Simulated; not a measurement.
### Question
Each is relaxed and computed with an electronic-structure code at the r²SCAN level (PAW). Which is the only one with a gap?
A. ZnS, NiAs type
B. InP, NiAs type
C. BAs, NiAs type
D. InSb, NiAs type

### Answer
A, ZnS, NiAs type. ZnS: gap 0.82 eV (indirect); InP: metal; InSb: metal; BAs: metal. Typed or built starts, not in the databases checked: ZnS, NiAs type; InP, NiAs type; InSb, NiAs type; BAs, NiAs type. Not the usual ambient phase: ZnS, NiAs type; InP, NiAs type; InSb, NiAs type; BAs, NiAs type. All cells were relaxed under the symmetry of their starts (and spin orders); stability against distortions was not tested throughout. Spin–orbit coupling is left out wherever it is not named.

Potentials: the earlier of the program's two PAW sets. The files were generated under PBE; for other functionals the program regenerates the frozen cores, and for LDA and PBEsol the local potential too.
